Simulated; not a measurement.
CaF$_{2}$ (fluorite, Fm-3m) under volume change, plane-wave PAW PBE, scaled uniformly.

```
V (Å³/atom)  E − E(relaxed) (meV/atom)  P (GPa)  gap on the k-mesh (eV)
-----------  -------------------------  -------  ----------------------
12.692                            32.5     9.03                    7.73
13.110                            13.6     5.51                    7.53
13.529                             3.3     2.53                    7.34
13.947                             0.0     0.00                    7.16
14.366                             2.9    -2.14                    6.99
14.784                            10.9    -3.96                    6.83
15.202                            23.3    -5.51                    6.67
```

What does a third-order Birch–Murnaghan fit give for V₀, B₀ and B′?

V₀ = 13.95 Å³/atom, B₀ = 77.5 GPa, B′ = 4.5.

How does the gap respond to pressure near equilibrium?

dE_g/d ln V ≈ -5.9 eV, so dE_g/dP = −(dE_g/d ln V)/B₀ ≈ 76 meV/GPa (for the gap sampled on this mesh).

The PBE relaxation kept the symmetry of its start.

Potentials: the later of the program's two PAW sets.
